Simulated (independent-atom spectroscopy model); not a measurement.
**X-ray reflectivity of Sc / Rh / TiO₂ / InP**

Model calculation of the specular X-ray reflectivity by Parratt recursion with Névot-Croce roughness and Henke factors; no beam divergence or background; θ is the grazing angle of incidence, not 2θ. Photon energy 17479.3 eV; layers from the top.

```tsv
layer	density (g/cm³)	thickness (nm)	roughness of its top (nm)
Sc	2.96	7.33	0.96
Rh	11.37	24.7	0.21
TiO₂	4.09	4.75	0.45
InP	4.81	substrate	0.4
```

```csv
θ (°),log₁₀ R
0.06,-0.01
0.07,-0.01
0.08,-0.01
0.09,-0.01
0.1,-0.02
0.11,-0.02
0.12,-0.02
0.13,-0.03
0.14,-0.03
0.15,-0.04
0.16,-0.04
0.17,-0.05
0.18,-0.06
0.19,-0.08
0.2,-0.11
0.21,-0.22
0.22,-0.91
0.23,-1.02
0.24,-0.72
0.25,-0.91
0.26,-1.58
0.27,-1.94
0.28,-1.31
0.29,-1.18
0.3,-1.33
0.31,-1.76
0.32,-2.60
0.33,-2.16
0.34,-1.78
0.35,-1.70
0.36,-1.83
0.37,-2.17
0.38,-2.89
0.39,-3.47
0.4,-2.64
0.41,-2.34
0.42,-2.26
0.43,-2.33
0.44,-2.54
0.45,-2.99
0.46,-3.90
0.47,-3.36
0.48,-2.81
0.49,-2.58
0.5,-2.53
0.51,-2.63
0.52,-2.91
0.53,-3.44
0.54,-3.72
0.55,-3.17
```

The reflectivity stays below one half from 0.22° on. Away from its ends the grid shows 6 minima deeper than 0.02 in log₁₀ R, and log₁₀ R is -3.2 at 0.55°.
